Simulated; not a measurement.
Ag:
```xyz
3
Lattice="1.4458 0.8347 7.0683 -1.4458 0.8347 7.0683 0.0000 -1.6694 7.0683" Properties=species:S:1:pos:R:3 pbc="T T T"
Ag     0.0000     0.0000     0.0000
Ag     0.0000     0.0000    16.4914
Ag     0.0000     0.0000     4.7136
```

Relaxed with r²SCAN+D4. Special points in fractions of this cell's reciprocal vectors: Γ (0.000, 0.000, 0.000); T (0.500, 0.500, 0.500); H2 (0.824, 0.176, 0.500); H0 (0.500, -0.176, 0.176); L (0.500, 0.000, 0.000); S0 (0.338, -0.338, 0.000); S2 (0.662, 0.000, 0.338); F (0.500, 0.000, 0.500).

### Question
List the band energies nearest the Fermi level at these points for plane-wave PAW r²SCAN+D4.

### Answer
In eV from the Fermi level; about four levels below and three above (degenerate sets whole), none deeper than 8.9 eV; points with the same levels are listed once.

```
k                           below             above
--  -----------------------------  ----------------
Γ         -3.53 -3.53 -3.40 -3.40   8.29 8.31 15.94
T   -3.99 -3.99 -3.37 -3.37 -0.30  3.73 14.56 14.73
H2        -3.82 -3.49 -3.47 -3.37    3.50 3.53 3.64
L         -3.18 -3.18 -3.17 -0.03    1.32 1.36 5.14
S0        -3.83 -3.51 -3.41 -3.41    3.44 3.51 3.58
F         -3.25 -3.20 -3.17 -3.13    0.31 0.57 1.62
```

Space group R-3m (9R (Sm type)). The workflow started from a Materials Project entry (that database holds measured and hypothetical structures alike); the Crystallography Open Database copy checked does not list it. It is not the phase usual at ambient conditions (space group No. 225). The cell was relaxed with r²SCAN+D4 under the symmetry of its start; its stability against distortions is not shown here. No spin polarisation was allowed. The pairwise dispersion correction was not fitted to metals. Spin–orbit coupling is left out wherever it is not named.

Potentials: the earlier of the program's two PAW sets. The files were generated under PBE; for other functionals the program regenerates the frozen cores, and for LDA and PBEsol the local potential too.
